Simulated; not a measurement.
Input:

TiC:
```cif
data_C2Ti2
_chemical_formula_sum 'Ti2 C2'
_space_group_name_H-M_alt 'P 1'
_space_group_IT_number 1
_cell_length_a 3.58245
_cell_length_b 3.58245
_cell_length_c 4.24864
_cell_angle_alpha 90.000
_cell_angle_beta 90.000
_cell_angle_gamma 120.000
loop_
_space_group_symop_operation_xyz
  'x, y, z'
loop_
_atom_site_label
_atom_site_type_symbol
_atom_site_fract_x
_atom_site_fract_y
_atom_site_fract_z
_atom_site_occupancy
Ti1 Ti 0.33333 0.66667 0.25000 1
Ti2 Ti 0.66667 0.33333 0.75000 1
C1 C 0.33333 0.66667 0.75000 1
C2 C 0.66667 0.33333 0.25000 1
```

This is the PBEsol-relaxed structure.

Problem. All from PBEsol (plane waves, PAW), unless another level is named. Predict the electronic character.

Solution. metallic (no gap).

Problem. Give the density of states at the Fermi level.

Solution. 0.11 states/eV per atom (mean over ±0.08 eV).

Problem. And the formation energy from the elements (no fitted shifts)?

Solution. -0.61 eV/atom.

Space group P6_3/mmc. The start of the workflow was typed in or built on a structure type; neither database checked (COD, Materials Project) lists it. It is not the phase usual at ambient conditions (space group No. 225). The cell was relaxed with PBEsol under the symmetry of its start; its stability against distortions is not shown here. No spin polarisation was allowed. The volume moved by -18 % from the start of the relaxation. The references are the lowest solids computed at this level, not always the standard phases.

Potentials: the earlier of the program's two PAW sets. The files were generated under PBE; for other functionals the program regenerates the frozen cores, and for LDA and PBEsol the local potential too.
